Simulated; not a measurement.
SiGeS3: competing structures

These are results of DFT PBE, scalar-relativistic, plane waves, PAW, not measurements. Settings: cutoff 420 eV, Γ-centred meshes spaced at most about 0.3 Å⁻¹, and about 0.25 Å⁻¹ or finer for metals (2π included), Gaussian smearing. No spin polarisation.

Energies over the elements count from the elements' standard structures at the same level, with no fitted energy shifts.

All energies are static (0 K, no zero-point motion). The comparison covers the computed candidates alone. No dispersion correction is applied, so the spacing and binding between layers, chains or molecules are poorly described (Amm2), and this can change margins and order among such cells. Kohn–Sham gaps at this level usually fall short of measured ones. The zero gap of Pm-3m at 18.8 Å³/atom, P-6m2, Pm-3m at 20.7 Å³/atom may come from the functional, which often closes small gaps. The reference form of S is held partly by dispersion forces, which this level lacks.

Invented guesses were relaxed alike, and ends that match in structure were merged. ΔE counts from the first row. Coordination counts S atoms around Ge and Si (those within 1.25 times the shortest such distance or 1.15 times the sum of covalent radii, 1.27 where that leaves under three; the shortest distance is added where it exceeds 1.18 times the sum of covalent radii). The ends were matched against large subsets of the Crystallography Open Database and the Materials Project, so a missing match doesn't prove that a structure is unreported.

```
#         reached from               type and space group  atoms  Å³/atom                       coordination  ΔE (meV/atom)  gap on mesh (eV)  in databases                                                                                                             checks
1    KNbO3 type (Amm2)                      Amm2 (No. 38)      5     28.6                         Si 4, Ge 4              0              1.67      no match  phonons real on a 2×1×1 q mesh, imaginary between its points (to 51i cm⁻¹, which can come from the interpolation)
2  NiAgF3 type (Pm-3m)  cubic perovskite, Pm-3m (No. 221)      5     18.8             Si 6, Ge 12 from 3.2 Å            630              0.00      no match                                                                                                                  -
3          random cell                    P-6m2 (No. 187)      5     20.6              Si 6 from 3.0 Å, Ge 6            974              0.00      no match                                                                                                                  -
4          random cell                    Pm-3m (No. 221)      5     20.7             Si 12 from 3.3 Å, Ge 6           1031              0.00      no match                                                                                                                  -
5          random cell                   P6/mmm (No. 191)      5     24.2  Si 12 from 3.6 Å, Ge 6 from 2.7 Å           1337              0.00      no match                                                                                                                  -
```

The lowest: Space group Amm2 (No. 38), orthorhombic, a = 3.406 Å, b = 6.515 Å, c = 12.908 Å. Si has 4 S at 2.13–2.19 Å; Ge has 4 S at 2.59 Å; S on a site of symmetry mm2 is surrounded by 2 Si at 2.19 Å; around S on a site of symmetry m lie 1 Si at 2.13 Å and 2 Ge at 2.59 Å. Its energy over the elements is −0.443 eV/atom. It lies below the elements, which doesn't yet make it stable against other compounds or structures. An observed structure of this formula, if there is one, may be missing.

```xyz
5
Lattice="3.4057 0.0000 0.0000 0.0000 3.2577 6.4539 0.0000 -3.2577 6.4539" Properties=species:S:1:pos:R:3 pbc="T T T"
Si    0.0000    0.0000    0.7796
Ge    1.7029    0.0000    7.2726
S     1.7029    0.0000   12.3156
S     0.0000    1.5282    8.4809
S     0.0000   -1.5282    8.4809
```

The second: Space group Pm-3m (No. 221), cubic, a = 4.549 Å. Si is surrounded by 6 S at 2.27 Å; Ge has 12 S at 3.22 Å (long against the sum of covalent radii); S has 2 Si at 2.27 Å, 4 Ge at 3.22 Å and 8 S at 3.22 Å. Counting S atoms around Ge and Si, the first has Si 4, Ge 4 and the second has Si 6, Ge 12 from 3.2 Å. Cells relaxed within their symmetry can be saddle points.

```cif
data_structure
_symmetry_space_group_name_H-M 'Pm-3m'
_symmetry_Int_Tables_number 221
_cell_length_a 4.5490
_cell_length_b 4.5490
_cell_length_c 4.5490
_cell_angle_alpha 90.000
_cell_angle_beta 90.000
_cell_angle_gamma 90.000
_cell_volume 94.14
loop_
_atom_site_label
_atom_site_type_symbol
_atom_site_symmetry_multiplicity
_atom_site_Wyckoff_symbol
_atom_site_fract_x
_atom_site_fract_y
_atom_site_fract_z
_atom_site_occupancy
Si1 Si 1 a 0.00000 0.00000 0.00000 1
Ge1 Ge 1 b 0.50000 0.50000 0.50000 1
S1 S 3 d 0.50000 0.00000 0.00000 1
```

Some types were kept out of the candidates beforehand, so the set may lack a known form.
